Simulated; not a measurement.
ZnGeO₃:
Space group R-3, hexagonal axes (No. 148); a = b = 4.9664 Å, c = 13.8505 Å, α = β = 90.00°, γ = 120.00°

```
atom  site  symmetry       x       y       z
----  ----  --------  ------  ------  ------
Zn      6c        3.  0.0000  0.0000  0.3675
Ge      6c        3.  0.0000  0.0000  0.1564
O      18f         1  0.3483  0.0432  0.0904
```
(The calculation used a cell of 10 atoms; values per cell refer to that cell.)

This is the r²SCAN-relaxed structure.

Problem. All from r²SCAN in a plane-wave PAW code, unless another level is named. Estimate the Bader charges.

Solution. Zn +1.39, Ge +2.52, O -1.30 e.

The workflow started from a Materials Project entry (that database holds measured and hypothetical structures alike); the Crystallography Open Database copy checked does not list it. Whether it is the stable phase at ambient conditions was not checked. The r²SCAN relaxation kept the symmetry of its start; whether a distortion lowers the energy is not shown.

Potentials: the later of the program's two PAW sets.
